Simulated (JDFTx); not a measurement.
An input for JDFTx (a modified build) (SrCl2(111), CANDLE, water, 0.5 M NaCl; bohr, hartree) and the course of its log:

```
lattice \
  9.3529856124 4.6764928062 0.0000000000 \
  0.0000000000 8.0999231480 0.0000000000 \
  0.0000000000 0.0000000000 49.3218518527
coords-type Lattice
ion Cl 0.0000000000 0.0000000000 -0.1969706942 0
ion Cl 0.3333333333 0.3333333333 -0.1155543025 0
ion Cl 0.6666666667 0.6666666667 -0.0387084050 0
ion Cl 0.0000000000 0.0000000000 0.0387084050 0
ion Cl 0.3333333333 0.3333333333 0.1155543025 0
ion Cl 0.6666666667 0.6666666667 0.1969706942 0
ion Sr 0.6666666667 0.6666666667 -0.1544796613 0
ion Sr 0.3333333333 0.3333333333 0.0000000000 0
ion Sr 0.0000000000 0.0000000000 0.1544796613 0
ion-species pseudo/cl_pbe_v1.4.upf
ion-species pseudo/sr_pbe_v1.upf
elec-cutoff 20 100
elec-ex-corr gga-PBE
coulomb-interaction Slab 001
coulomb-truncation-embed 0 0 0
kpoint-folding 4 4 1
elec-smearing Fermi 0.003
elec-n-bands 43
target-mu -0.032707
electronic-scf nIterations 100 energyDiffThreshold 1e-07
fluid LinearPCM
pcm-variant CANDLE
fluid-solvent H2O
fluid-cation Na+ 0.5
fluid-anion Cl- 0.5
fluid-minimize nIterations 400 knormThreshold 1e-12
wavefunction read f0.wfns
elec-initial-eigenvals f0.eigenvals
elec-initial-fillings read f0.fillings
fluid-initial-state f0.fluidState
dump-name f0_u0.$VAR
dump End State Ecomponents EigStats BandEigs Forces ElecDensity IonicPositions Fillings Kpoints Dtot FluidDebug BoundCharge FluidDensity
```

```
[one cycle in 5 is shown, and the last three; fluid-solver lines are left out]
	FillingsUpdate:  mu: -0.032707000  nElectrons: 72.401108
SCF: Cycle:  0   G: -181.132810516435597   dG: +2.148e-02   |Residual|: 1.082e-02   |deigs|: 3.628e-09
	FillingsUpdate:  mu: -0.032707000  nElectrons: 72.110287
SCF: Cycle:  5   G: -181.155623332933658   dG: -2.690e-05   |Residual|: 1.948e-03   |deigs|: 4.467e-04
	FillingsUpdate:  mu: -0.032707000  nElectrons: 72.148970
SCF: Cycle: 10   G: -181.155876656272795   dG: -8.846e-05   |Residual|: 1.933e-03   |deigs|: 3.529e-04
	FillingsUpdate:  mu: -0.032707000  nElectrons: 72.115565
SCF: Cycle: 15   G: -181.155664179978515   dG: -1.675e-04   |Residual|: 2.192e-03   |deigs|: 5.569e-04
	FillingsUpdate:  mu: -0.032707000  nElectrons: 72.192664
SCF: Cycle: 20   G: -181.156123208861857   dG: -2.560e-04   |Residual|: 1.430e-03   |deigs|: 7.937e-04
	FillingsUpdate:  mu: -0.032707000  nElectrons: 72.115594
SCF: Cycle: 25   G: -181.155677621208156   dG: +8.878e-04   |Residual|: 2.529e-03   |deigs|: 3.141e-03
	FillingsUpdate:  mu: -0.032707000  nElectrons: 72.497637
SCF: Cycle: 30   G: -181.157986543722132   dG: +8.828e-04   |Residual|: 5.272e-03   |deigs|: 4.285e-04
	FillingsUpdate:  mu: -0.032707000  nElectrons: 72.358546
SCF: Cycle: 35   G: -181.156947978852287   dG: +1.772e-03   |Residual|: 2.729e-03   |deigs|: 8.251e-04
	FillingsUpdate:  mu: -0.032707000  nElectrons: 72.623814
SCF: Cycle: 40   G: -181.158848679988438   dG: -8.846e-04   |Residual|: 7.129e-03   |deigs|: 3.088e-04
	FillingsUpdate:  mu: -0.032707000  nElectrons: 72.409593
SCF: Cycle: 45   G: -181.157155768453322   dG: +1.843e-04   |Residual|: 2.898e-03   |deigs|: 1.525e-04
	FillingsUpdate:  mu: -0.032707000  nElectrons: 72.424760
SCF: Cycle: 50   G: -181.157293540735054   dG: -2.094e-04   |Residual|: 3.209e-03   |deigs|: 1.824e-04
	FillingsUpdate:  mu: -0.032707000  nElectrons: 72.262619
SCF: Cycle: 55   G: -181.156419863402789   dG: +1.230e-04   |Residual|: 1.420e-03   |deigs|: 5.479e-04
	FillingsUpdate:  mu: -0.032707000  nElectrons: 72.270329
SCF: Cycle: 60   G: -181.156438592413082   dG: -4.101e-04   |Residual|: 1.360e-03   |deigs|: 1.607e-03
	FillingsUpdate:  mu: -0.032707000  nElectrons: 72.121739
SCF: Cycle: 65   G: -181.155639931941721   dG: +6.741e-03   |Residual|: 2.307e-03   |deigs|: 5.119e-03
	FillingsUpdate:  mu: -0.032707000  nElectrons: 72.148653
SCF: Cycle: 70   G: -181.155876879496759   dG: -1.510e-04   |Residual|: 1.496e-03   |deigs|: 5.829e-04
	FillingsUpdate:  mu: -0.032707000  nElectrons: 72.219956
SCF: Cycle: 75   G: -181.156252432021574   dG: -4.313e-04   |Residual|: 1.281e-03   |deigs|: 1.567e-03
	FillingsUpdate:  mu: -0.032707000  nElectrons: 72.347833
SCF: Cycle: 80   G: -181.156877512814987   dG: -2.235e-04   |Residual|: 2.247e-03   |deigs|: 5.772e-04
	FillingsUpdate:  mu: -0.032707000  nElectrons: 72.139921
SCF: Cycle: 85   G: -181.155865737863110   dG: +1.452e-04   |Residual|: 1.997e-03   |deigs|: 4.856e-04
	FillingsUpdate:  mu: -0.032707000  nElectrons: 72.114866
SCF: Cycle: 90   G: -181.155635727095699   dG: +5.211e-04   |Residual|: 1.999e-03   |deigs|: 1.922e-03
	FillingsUpdate:  mu: -0.032707000  nElectrons: 72.096949
SCF: Cycle: 95   G: -181.155379350206033   dG: +5.165e-05   |Residual|: 3.047e-03   |deigs|: 2.902e-04
	FillingsUpdate:  mu: -0.032707000  nElectrons: 72.241973
SCF: Cycle: 97   G: -181.156344571172269   dG: -7.506e-04   |Residual|: 1.362e-03   |deigs|: 2.494e-03
	FillingsUpdate:  mu: -0.032707000  nElectrons: 72.402575
SCF: Cycle: 98   G: -181.157169405058909   dG: -8.248e-04   |Residual|: 3.261e-03   |deigs|: 1.706e-03
	FillingsUpdate:  mu: -0.032707000  nElectrons: 72.135504
SCF: Cycle: 99   G: -181.155834465464750   dG: +1.335e-03   |Residual|: 1.750e-03   |deigs|: 3.576e-03
SCF: None of the convergence criteria satisfied after 100 iterations.
IonicMinimize: Iter:   0  G: -181.155834465464750  |grad|_K:  0.000e+00
IonicMinimize: Converged (|grad|_K<1.000000e-04).
```

This run gave no converged result. The electronic loop ended without meeting its threshold, so the last energy, electron count and forces aren't results.
